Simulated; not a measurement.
Problem. SiO$_{2}$ in space group P4_32_12 (No. 96; Pearson symbol tP36) is relaxed with the unnamed program at the PBEsol level (PAW). What lattice parameters of the conventional cell result?

Solution. a = 7.510 Å, c = 9.187 Å.

Problem. Give the free coordinates with the occupied sites.

Solution. In one choice of origin and axes:

| atom | site | symmetry | x | y | z |
|---|---|---|---|---|---|
| Si | 4a | ..2 | 0.4268 | 0.4268 | 0.0000 |
| Si | 8b | 1 | 0.3375 | 0.1274 | 0.2213 |
| O | 8b | 1 | 0.4691 | 0.1139 | 0.3593 |
| O | 8b | 1 | 0.1357 | 0.1085 | 0.2802 |
| O | 8b | 1 | 0.3600 | 0.3199 | 0.1433 |

Problem. Is it a metal or does it have a gap at this level?

Solution. A gap of 5.63 eV, direct.

The workflow started from a Materials Project entry (that database holds measured and hypothetical structures alike); the Crystallography Open Database files this formula in space group No. 96, but the cells were not matched. It is not the phase usual at ambient conditions (space group No. 92, 152, 154). The PBEsol relaxation kept the symmetry of its start; whether a distortion lowers the energy is not shown.

Potentials: the earlier of the program's two PAW sets. The files were generated under PBE; for other functionals the program regenerates the frozen cores, and for LDA and PBEsol the local potential too.
